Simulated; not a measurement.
Problem. Hill shear modulus from PBEsol minus that from r²SCAN (% of the latter), each on its own relaxed cell (plane waves, PAW; no spin–orbit coupling, no Hubbard U), over 13 phases of the class «oxides of main-group metals»: what sign and size do you expect?

Solution. Mean -6 %, median -7 %, mean absolute 6 %; eight in ten lie between -9 and -3 %, and 0 % are above zero.

The phases are those computed here (of each formula those with measured values and the lowest at some level), not a balanced benchmark, and neither functional is the truth. Pairs that end in unlike spin orders or unlike minima (c/a over 6 % apart, 30 % for weakly bound crystals), magnets with 4f shells, solids of gases and phases set aside for tests are left out, and so are metals.

Standing as an ambient phase not checked: B2O3, P3_121 (B on 6c, O on 6c, O on 3a). All cells were relaxed under the symmetry of their starts (and spin orders); stability against distortions was not tested throughout.

Potentials: the earlier of the program's two PAW sets. The files were generated under PBE; for other functionals the program regenerates the frozen cores, and for LDA and PBEsol the local potential too.

The program is a plane-wave DFT code.
